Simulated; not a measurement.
Polymorphs of Ta₂O₅, each relaxed with plane-wave PAW r²SCAN:

A: C2/c
a = 12.8199 Å, b = 4.8654 Å, c = 5.5321 Å, α = γ = 90.00°, β = 103.81°

| atom | site | symmetry | x | y | z |
|---|---|---|---|---|---|
| Ta | 8f | 1 | 0.1403 | 0.2464 | 0.2661 |
| O | 8f | 1 | 0.3898 | 0.0548 | 0.0248 |
| O | 8f | 1 | 0.2049 | 0.0706 | 0.6276 |
| O | 4e | 2 | 0.0000 | 0.1031 | 0.2500 |

B: Pbam
a = 6.2097 Å, b = 7.3252 Å, c = 3.7884 Å, α = 90.00°, β = 90.00°, γ = 90.00°

```
atom  site  symmetry       x       y       z
----  ----  --------  ------  ------  ------
Ta      4g       ..m  0.2755  0.1191  0.0000
O       4h       ..m  0.3014  0.1564  0.5000
O       2a     ..2/m  0.0000  0.0000  0.0000
O       4g       ..m  0.1104  0.3598  0.0000
```

Rank these by energy per atom at 0 K (lowest first), as r²SCAN gives it.

A (+0 meV/atom), B (+21 meV/atom)

Give each one's gap.

A 3.68 eV; B 2.70 eV.

Typed or built starts, not in the databases checked: A. Standing as an ambient phase not checked: B. All cells were relaxed under the symmetry of their starts (and spin orders); stability against distortions was not tested throughout. Rows with no word on spin ran without spin polarisation. Scalar-relativistic: spin–orbit coupling is off unless named, which matters more the heavier the elements.

Energies hold the estimated change up to a 700 eV cutoff; steps of a few meV lie near the error of the meshes.

Potentials: the earlier of the program's two PAW sets.
